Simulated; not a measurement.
A run. Input:

Input:
```yaml
crystal:
  lattice:
    - [1.9504402703, -6.030078689, 0.0]
    - [1.9504402703, 6.030078689, 0.0]
    - [0.0, 0.0, 3.9696806801]
  atoms:
    - { symbol: Ti, position: [0.8437830622, 0.1562169378, 0.0] }
    - { symbol: Ti, position: [0.1562169378, 0.8437830622, 0.0] }
    - { symbol: Al, position: [0.5, 0.5, 0.0] }
    - { symbol: Al, position: [0.0, 0.0, 0.5] }
    - { symbol: Al, position: [0.6727737689, 0.3272262311, 0.5] }
    - { symbol: Al, position: [0.3272262311, 0.6727737689, 0.5] }
kpoints:
  mp_grid: { grid: [11, 11, 10] }
basis: { xc_grid: 2 }
hamiltonian:
  xc: pbesol
  pseudopotentials: { kind: paw }
scf:
  occupations: { method: gaussian, width: 0.1 }
relax:
  f_tol: 0.002
  max_steps: 60
  cell: { stress_tol: 0.015 }
output: { eigenvalues: true }
```

Output (shortened):

```
Pseudopotential: Ti, paw, valence charge 12
Pseudopotential: Al, paw, valence charge 3
Functional definition: PBEsol
Crystal: 6 atoms, lattice volume = 93.377 Å³
Basis set: ecut = 420 eV, 1835 PW (Γ), exchange–correlation on 90×90×54 points (8 copies of the dense FFT grid, shifted against one another)
Bands: 24, of which v1, the nominal top of the filled ones, is band 18 counted from 1 (17 counted from 0)
Symmetry: 8 space group operations
Space group: Cmmm (ITA 65), of the structure as read, at distance tolerance 4.5e-5 Å
k-points: 216 of 1210
SCF iter   1: F=—  HF=-7048.604333 eV  |F-HF|=—  |Δ(HF+E_count)|=         —  Δρ=3.86e-3  dr2=1.15e-2  ethr=1.77e-3  ⟨swp⟩=6.1  Hψ=26185  notcnv=0
preconditioner: auto → Kerker (q_TF=auto, 2.328 Å⁻¹)
SCF iter   2: F=—  HF=-7048.601553 eV  |F-HF|=—  |Δ(HF+E_count)|=   2.78e-3  Δρ=1.91e-3  dr2=3.94e-3  ethr=3.20e-5  ⟨swp⟩=1.8  Hψ=9486  notcnv=0  defer=3
SCF iter   3: F=—  HF=-7048.600629 eV  |F-HF|=—  |Δ(HF+E_count)|=   9.25e-4  Δρ=3.67e-4  dr2=2.20e-4  ethr=1.09e-5  ⟨swp⟩=2.5  Hψ=7561  notcnv=0  defer=3
SCF iter   4: F=—  HF=-7048.600576 eV  |F-HF|=—  |Δ(HF+E_count)|=   5.24e-5  Δρ=5.38e-5  dr2=3.04e-6  ethr=6.12e-7  ⟨swp⟩=2.0  Hψ=6947  notcnv=0  defer=3
SCF iter   5: F=—  HF=-7048.600650 eV  |F-HF|=—  |Δ(HF+E_count)|=   7.35e-5  Δρ=1.57e-5  dr2=2.39e-7  ethr=8.45e-9  ⟨swp⟩=2.0  Hψ=6969  notcnv=0  defer=3
SCF iter   6: F=-7048.600650 eV  HF=-7048.600650 eV  |F-HF|=6.70e-9  |Δ(HF+E_count)|=   4.54e-8  Δρ=2.93e-6  dr2=1.06e-8  ethr=2.78e-10  ⟨swp⟩=7.6  Hψ=20173  notcnv=0
SCF 1 converged in 6 iterations: F = -7048.600650 eV  dr2 = 1.06e-8
relax step   1: F+E_penalty+E_count = -7048.60064956 eV  Δ(F+E_penalty+E_count) = +0.000e0 eV  max|allowed force component| = 1.091e-2 eV/Å  Δτ_max = 0.0000 Å  P = -0.017 GPa  Ω = 93.377 Å³  (6 SCF iters, dr2 threshold 1.00e-7 eV, accepted)
Crystal: 6 atoms, lattice volume = 93.353 Å³
Basis set: ecut = 420 eV, 1843 PW (Γ), exchange–correlation on 90×90×54 points (8 copies of the dense FFT grid, shifted against one another)
iter 1 solved again at ethr=2.41e-7 eV; its pass at ethr=3.10e-3 eV (dr2=8.68e-5 eV) is discarded
SCF iter   1: F=—  HF=-7048.600633 eV  |F-HF|=—  |Δ(HF+E_count)|=         —  Δρ=1.88e-4  dr2=8.97e-5  ethr=2.41e-7  ⟨swp⟩=2.0  Hψ=28664  notcnv=0
preconditioner: auto → Kerker (q_TF=auto, 2.328 Å⁻¹)
SCF iter   2: F=—  HF=-7048.600708 eV  |F-HF|=—  |Δ(HF+E_count)|=   7.52e-5  Δρ=9.97e-5  dr2=3.05e-5  ethr=2.41e-7  ⟨swp⟩=1.0  Hψ=5187  notcnv=0
SCF iter   3: F=—  HF=-7048.600701 eV  |F-HF|=—  |Δ(HF+E_count)|=   6.95e-6  Δρ=1.67e-5  dr2=9.98e-7  ethr=8.48e-8  ⟨swp⟩=2.0  Hψ=6599  notcnv=0
SCF iter   4: F=—  HF=-7048.600694 eV  |F-HF|=—  |Δ(HF+E_count)|=   7.23e-6  Δρ=6.23e-6  dr2=3.83e-8  ethr=2.77e-9  ⟨swp⟩=2.0  Hψ=6773  notcnv=0
iter 5 did not close the SCF: its close was put off for the readings that it lacked (scf_convergence_deferred on its scf_iter line)
SCF iter   5: F=-7048.600694 eV  HF=-7048.600694 eV  |F-HF|=1.07e-9  |Δ(HF+E_count)|=   9.52e-9  Δρ=1.71e-6  dr2=2.26e-9  ethr=1.06e-10  ⟨swp⟩=2.5  Hψ=8552  notcnv=0
SCF iter   6: F=-7048.600694 eV  HF=-7048.600694 eV  |F-HF|=6.09e-11  |Δ(HF+E_count)|=  6.24e-10  Δρ=2.89e-7  dr2=9.75e-11  ethr=6.29e-12  ⟨swp⟩=1.9  Hψ=15233  notcnv=0
SCF 2 converged in 6 iterations: F = -7048.600694 eV  dr2 = 9.75e-11
relax step   2: F+E_penalty+E_count = -7048.60069389 eV  Δ(F+E_penalty+E_count) = -4.433e-5 eV  max|allowed force component| = 4.985e-3 eV/Å  Δτ_max = 0.0011 Å  P = +0.018 GPa  Ω = 93.353 Å³  energy of the carried Pulay correction = +7.224e-6 eV  (6 SCF …
Crystal: 6 atoms, lattice volume = 93.371 Å³
iter 1 solved again at ethr=3.00e-8 eV; its pass at ethr=3.10e-3 eV (dr2=1.08e-5 eV) is discarded
SCF iter   1: F=—  HF=-7048.600620 eV  |F-HF|=—  |Δ(HF+E_count)|=         —  Δρ=7.12e-5  dr2=1.09e-5  ethr=3.00e-8  ⟨swp⟩=2.4  Hψ=28084  notcnv=0
preconditioner: auto → Kerker (q_TF=auto, 2.328 Å⁻¹)
SCF iter   2: F=—  HF=-7048.600703 eV  |F-HF|=—  |Δ(HF+E_count)|=   8.27e-5  Δρ=3.72e-5  dr2=3.71e-6  ethr=3.00e-8  ⟨swp⟩=1.0  Hψ=5189  notcnv=0
SCF iter   3: F=—  HF=-7048.600696 eV  |F-HF|=—  |Δ(HF+E_count)|=   6.65e-6  Δρ=6.42e-6  dr2=1.37e-7  ethr=1.03e-8  ⟨swp⟩=2.0  Hψ=6485  notcnv=0
iter 4 did not close the SCF: its close was put off for the readings that it lacked (scf_convergence_deferred on its scf_iter line)
SCF iter   4: F=-7048.600696 eV  HF=-7048.600696 eV  |F-HF|=4.23e-9  |Δ(HF+E_count)|=   3.41e-8  Δρ=2.46e-6  dr2=5.84e-9  ethr=3.80e-10  ⟨swp⟩=2.0  Hψ=6588  notcnv=0
iter 5 did not close the SCF: its close was put off for the readings that it lacked (scf_convergence_deferred on its scf_iter line)
SCF iter   5: F=-7048.600696 eV  HF=-7048.600696 eV  |F-HF|=1.86e-10  |Δ(HF+E_count)|=   1.40e-9  Δρ=6.71e-7  dr2=3.36e-10  ethr=1.62e-11  ⟨swp⟩=2.4  Hψ=8473  notcnv=0
SCF iter   6: F=-7048.600696 eV  HF=-7048.600696 eV  |F-HF|=1.27e-11  |Δ(HF+E_count)|=  1.01e-10  Δρ=1.28e-7  dr2=1.59e-11  ethr=1.00e-12  ⟨swp⟩=1.0  Hψ=15154  notcnv=0
SCF 3 converged in 6 iterations: F = -7048.600696 eV  dr2 = 1.59e-11
relax step   3: F+E_penalty+E_count = -7048.60069615 eV  Δ(F+E_penalty+E_count) = -2.252e-6 eV  max|allowed force component| = 2.158e-4 eV/Å  Δτ_max = 0.0005 Å  P = -0.003 GPa  Ω = 93.371 Å³  energy of the carried Pulay correction = +1.960e-6 eV  (6 SCF …
Crystal: 6 atoms, lattice volume = 93.371 Å³
iter 1 solved again at ethr=1.42e-7 eV; its pass at ethr=3.10e-3 eV (dr2=5.12e-5 eV) is discarded
SCF iter   1: F=—  HF=-7048.600619 eV  |F-HF|=—  |Δ(HF+E_count)|=         —  Δρ=1.67e-5  dr2=6.81e-9  ethr=1.42e-7  ⟨swp⟩=2.8  Hψ=38365  notcnv=0
preconditioner: auto → Kerker (q_TF=auto, 2.328 Å⁻¹)
SCF iter   2: F=—  HF=-7048.600696 eV  |F-HF|=—  |Δ(HF+E_count)|=   7.70e-5  Δρ=8.45e-6  dr2=1.55e-9  ethr=1.89e-11  ⟨swp⟩=2.5  Hψ=9338  notcnv=0
SCF iter   3: F=—  HF=-7048.600696 eV  |F-HF|=—  |Δ(HF+E_count)|=   4.92e-8  Δρ=2.03e-6  dr2=9.26e-11  ethr=4.29e-12  ⟨swp⟩=1.0  Hψ=5184  notcnv=0
iter 4 did not close the SCF: its close was put off for the readings that it lacked (scf_convergence_deferred on its scf_iter line)
SCF iter   4: F=-7048.600696 eV  HF=-7048.600696 eV  |F-HF|=9.09e-13  |Δ(HF+E_count)|=   3.01e-9  Δρ=3.56e-8  dr2=5.80e-13  ethr=1.00e-12  ⟨swp⟩=1.0  Hψ=5184  notcnv=0
iter 5 did not close the SCF: its close was put off for the readings that it lacked (scf_convergence_deferred on its scf_iter line)
SCF iter   5: F=-7048.600696 eV  HF=-7048.600696 eV  |F-HF|=1.82e-12  |Δ(HF+E_count)|=  9.09e-13  Δρ=1.13e-8  dr2=1.62e-13  ethr=1.00e-12  ⟨swp⟩=1.0  Hψ=5184  notcnv=0
iter 6 did not close the SCF: its close was put off for the readings that it lacked (scf_convergence_deferred on its scf_iter line)
SCF iter   6: F=-7048.600696 eV  HF=-7048.600696 eV  |F-HF|=9.09e-13  |Δ(HF+E_count)|=  1.82e-12  Δρ=3.42e-9  dr2=1.23e-14  ethr=1.00e-12  ⟨swp⟩=1.0  Hψ=5184  notcnv=0
iter 7 did not close the SCF: its close was put off for the readings that it lacked (scf_convergence_deferred on its scf_iter line)
SCF iter   7: F=-7048.600696 eV  HF=-7048.600696 eV  |F-HF|=9.09e-13  |Δ(HF+E_count)|=  9.09e-13  Δρ=1.51e-9  dr2=1.30e-15  ethr=1.00e-12  ⟨swp⟩=1.0  Hψ=5184  notcnv=0
SCF iter   8: F=-7048.600696 eV  HF=-7048.600696 eV  |F-HF|=0.00e0  |Δ(HF+E_count)|=  9.09e-13  Δρ=5.87e-10  dr2=2.27e-16  ethr=1.00e-12  ⟨swp⟩=1.4  Hψ=11390  notcnv=0
SCF 4 converged in 8 iterations: F = -7048.600696 eV  dr2 = 2.27e-16
relax step   4: F+E_penalty+E_count = -7048.60069618 eV  Δ(F+E_penalty+E_count) = -3.554e-8 eV  max|allowed force component| = 2.146e-4 eV/Å  Δτ_max = 0.0000 Å  P = -0.003 GPa  Ω = 93.371 Å³  stress off target by 4.14e-3 GPa  SCF on the basis re-selected at …
basis re-selected at this cell: Δ(F+E_penalty+E_count) = -3.554e-8 eV, ΔP =  0.000 GPa vs the last step
the relaxation is at rest under the 8 symmetry operations that the run kept from its start: a minimum is not shown …
SCF converged after 8 iterations
Stability not checked: this state was not tested for a lower state beside it, because too few of the mixer's solves of this state at the end of the SCF gave a …
Free energy (F): -7048.600696 eV
Harris-Foulkes:  -7048.600696 eV  (|F-HF|=0.00e0)
Internal energy: -7048.587508 eV  (E = F + TS)
E sigma→0 (E₀):  -7048.594102 eV
Entropy (-TS):   -0.013188 eV (-2.198 meV/atom)
Fermi energy:    10.471286 eV
--- Per-component energies (eV) ---
  E_band       = -311.058613
  E_kinetic    = 642.614115
  E_local      = -2323.372971  (includes V_loc(G=0)·N_el)
  E_nonlocal   = 62.609882
  E_hartree    = 1014.184410
  E_xc         = -353.920306
  E_vxc        = -363.406510  (∫ρ·V_xc dr)
  E_paw        = -3865.919909  (= ΣΔE_a)
  E_vpaw       = -357.872173  (= ΣTr[D̂ρ^β])
  E_aug_tail   = 0.000224  (compensation charges beyond the density's cutoff)
  E_ewald      = -2225.138278
  E_core_change = 0.355325  (= ΣΔE_core)
  E_smearing   = -0.013188  (= −TS)
  E_closure    = 0.000000  (closes the sum)
  Σ components = -7048.600696   (vs F -7048.600696, Δ=0.00e0)
  [band-id]    e_kinetic+e_local+e_nonlocal+2·e_hartree+e_vxc+e_vpaw+e_augmentation_tail = -311.058613   (vs E_band -311.058613, Δ=-2.14e-7)
--- Forces (eV/Å), atoms counted from 1 ---
  atom   1  Ti     0.00000000     0.00021462     0.00000000
  atom   2  Ti     0.00000000    -0.00021462     0.00000000
  atom   3  Al     0.00000000     0.00000000     0.00000000
  atom   4  Al     0.00000000     0.00000000     0.00000000
  atom   5  Al     0.00000000    -0.00005731     0.00000000
  atom   6  Al     0.00000000     0.00005731     0.00000000
  max |Σ_I F_I| component: 0.0 eV/Å
--- Stress (GPa, compression-positive) ---
       -0.000605       0.000000       0.000000
        0.000000      -0.003655       0.000000
        0.000000       0.000000      -0.004136
  P = ⅓ Tr σ = -0.0028 GPa (-0.028 kbar)
--- Band table (eV; the first three rows and the last of 216) ---
  k-point 0: bands = ["-45.9342", "-45.9029", "-22.4011", "-22.3672", "-22.3665", "-22.3462", "-22.2446", "-22.1994", "0.3556", "4.3944", "4.4796", "8.2319", "8.6114", "8.7283", "8.8572", "9.7550", "9.9337", "9.9717", "10.8454", "11.0400", "11.3360", …
  k-point 1: bands = ["-45.9341", "-45.9028", "-22.4032", "-22.3681", "-22.3670", "-22.3460", "-22.2445", "-22.1993", "0.4525", "4.4407", "4.5697", "7.3747", "8.7140", "8.9027", "8.9046", "9.7469", "9.8223", "10.2853", "10.5820", "10.9242", "11.3656", …
  k-point 2: bands = ["-45.9339", "-45.9027", "-22.4085", "-22.3724", "-22.3663", "-22.3456", "-22.2442", "-22.1990", "0.7397", "4.5599", "4.8346", "6.2081", "8.5725", "8.7446", "9.0419", "9.5123", "9.9022", "10.4660", "10.7638", "10.7955", "11.0896", …
  k-point 215: bands = ["-45.9326", "-45.9030", "-22.4202", "-22.3857", "-22.3480", "-22.3459", "-22.2422", "-22.2153", "2.7892", "3.4961", "3.7083", "5.6084", "8.2481", "8.3598", "8.4919", "9.6329", "10.5246", "11.3242", "11.4161", "11.8215", "11.9640", …
--- Relaxed structure (3 steps of the walk, 3 accepted, 1 SCFs on fresh bases) ---
  F+E_penalty+E_count = -7048.60069618 eV   max|allowed force component| = 2.146e-4 eV/Å   (the final SCF, on the basis selected at the relaxed cell)
  cell:  # Å, volume = 93.3706 Å³
    - [1.9500327374369397, -6.026837543144082, 0.0]
    - [1.9500327374369397, 6.026837543144082, 0.0]
    - [0.0, 0.0, 3.9723633393786018]
  atoms:
    - { symbol: Ti, position: [0.8437405043115132, 0.15625949568848685, 0.0] }
    - { symbol: Ti, position: [0.15625949568848685, 0.8437405043115132, 0.0] }
    - { symbol: Al, position: [0.5, 0.5, 0.0] }
    - { symbol: Al, position: [0.0, 0.0, 0.49999999999999994] }
    - { symbol: Al, position: [0.6728566550472713, 0.32714334495272857, 0.49999999999999994] }
    - { symbol: Al, position: [0.32714334495272857, 0.6728566550472713, 0.49999999999999994] }
```

Cost: roughly 2.3 core-minutes on shared cores.

The workflow started from a Materials Project entry (that database holds measured and hypothetical structures alike); the Crystallography Open Database files this formula in space group No. 65, but the cells were not matched. Whether it is the stable phase at ambient conditions was not checked. Symmetry was held in the PBEsol relaxation; whether a distortion lowers the energy is not shown. No spin polarisation was allowed.

Potentials: the later of the program's two PAW sets.

The program is a plane-wave DFT code.
